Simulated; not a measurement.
Rb2ScAgCl6:
```
CELL_PARAMETERS angstrom
      0.00000     5.17947     5.17947
      5.17947     0.00000     5.17947
      5.17947     5.17947     0.00000
ATOMIC_POSITIONS crystal
  Rb 0.75000 0.75000 0.75000
  Rb 0.25000 0.25000 0.25000
  Sc 0.00000 0.00000 0.00000
  Ag 0.50000 0.50000 0.50000
  Cl 0.76021 0.23979 0.23979
  Cl 0.23979 0.76021 0.76021
  Cl 0.23979 0.76021 0.23979
  Cl 0.76021 0.23979 0.76021
  Cl 0.23979 0.23979 0.76021
  Cl 0.76021 0.76021 0.23979
```

Relaxed with r²SCAN.

Task: Give charges and volumes of the independent atoms from Bader basins, plane-wave PAW r²SCAN.

Result: 

| atom | Bader charge (e) | Bader volume (Å³) |
|---|---|---|
| Rb1 | +0.90 | 29.8 |
| Sc3 | +2.01 | 9.5 |
| Ag4 | +0.66 | 18.4 |
| Cl5 | -0.74 | 31.7 |

Space group Fm-3m. The workflow started from a Materials Project entry (that database holds measured and hypothetical structures alike); the Crystallography Open Database copy checked does not list it. Its standing as an ambient phase is unchecked. The r²SCAN relaxation kept the symmetry of its start; whether a distortion lowers the energy is not shown. The run is not spin-polarised.

Potentials: the later of the program's two PAW sets.
